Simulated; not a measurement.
Simulated powder pattern, Cu Kα, λ = 1.54184 Å (kinematic, ideal powder, no thermal factors, no anomalous dispersion; the 30 strongest lines at most, above 1 %, up to 2θ = 90°):

| 2θ (°) | d (Å) | I/Imax (%) |
|---|---|---|
| 23.80 | 3.738 | 100 |
| 32.86 | 2.726 | 42 |
| 34.94 | 2.568 | 30 |
| 39.18 | 2.299 | 5.5 |
| 40.22 | 2.242 | 2.3 |
| 42.72 | 2.117 | 17 |
| 48.72 | 1.869 | 18 |
| 53.49 | 1.713 | 27 |
| 56.33 | 1.633 | 19 |
| 57.30 | 1.608 | 9.0 |
| 61.35 | 1.511 | 16 |
| 62.66 | 1.483 | 10 |
| 68.90 | 1.363 | 5.9 |
| 71.62 | 1.318 | 5.3 |
| 73.80 | 1.284 | 4.2 |
| 76.44 | 1.246 | 6.2 |
| 78.82 | 1.214 | 8.1 |
| 79.65 | 1.204 | 7.3 |
| 82.23 | 1.172 | 3.2 |
| 83.17 | 1.162 | 6.2 |
| 84.22 | 1.150 | 1.3 |
| 86.90 | 1.121 | 6.7 |
| 89.22 | 1.098 | 3.1 |

The pattern belongs to a structure relaxed with r²SCAN in a plane-wave PAW code.

### Question
Which compound is it?
A. FeBiO3, R3c (Fe on 6a, Bi on 6a, O on 18b)
B. LiTaO3, R3c (Li on 6a, Ta on 6a, O on 18b)
C. TiPbO3, P4mm (Ti on 1b, Pb on 1a, O on 2c, O on 1b)
D. GeO2, rutile

### Answer
B, LiTaO3, R3c (Li on 6a, Ta on 6a, O on 18b)

### Question
Give the lattice parameters.

### Answer
a = 5.136 Å, c = 13.796 Å.

The r²SCAN relaxation kept the symmetry of its start; of distortions, only those at the zone centre were tested. The run is not spin-polarised. Spin–orbit coupling is left out wherever it is not named.

Potentials: the earlier of the program's two PAW sets.
